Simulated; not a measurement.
An input:

Input:
```yaml
crystal:
  lattice:
    - [-1.2463315387, 1.2463315387, 1.2463315387]
    - [1.2463315387, -1.2463315387, 1.2463315387]
    - [1.2463315387, 1.2463315387, -1.2463315387]
  atoms:
    - { symbol: Be, position: [0.0, 0.0, 0.0] }
kpoints:
  mp_grid: { grid: [23, 23, 23] }
  band_path:
    path:
      - [[0.0, 0.0, 0.0], [0.5, -0.5, 0.5], [0.0, 0.0, 0.5], [0.0, 0.0, 0.0], [0.25, 0.25, 0.25], [0.5, -0.5, 0.5]]  # Γ-H-N-Γ-P-H
      - [[0.25, 0.25, 0.25], [0.0, 0.0, 0.5]]  # P-N
    npoints: 18
basis: { xc_grid: 2 }
hamiltonian:
  xc: pbesol
  pseudopotentials: { kind: paw }
scf:
  n_extra_bands: 8
  convergence: { dr2_threshold: 0.0000000001 }
  occupations: { method: gaussian, width: 0.1 }
checkpoint: { write: metal.run }
output:
  forces: true
  stress: true
  eigenvalues: true
  cutoff_correction: 700 eV
  dos:
    e_range: [-15.0, 12.0]
    de: 0.05
    nscf_kmesh: { grid: [35, 35, 35] }
    projected: { site_lists: { cell: [Be] } }
```

Q: How many symmetry operations and irreducible k-points will the run report?

A: 48 operations, 364 of 12167 k-points.

Q: With a cutoff of 420 eV, how many plane waves at Γ?

A: 141.

It took about 5 core-seconds (a rough figure) on shared server cores.

Space group Im-3m (bcc (W type)). The first step of the workflow began from a Materials Project structure, measured or hypothetical; the Crystallography Open Database copy checked does not list it. It is not the phase usual at ambient conditions (space group No. 194). The cell was relaxed with PBEsol under the symmetry of its start; its stability against distortions is not shown here.

Potentials: the later of the program's two PAW sets.

The program is a plane-wave DFT code.
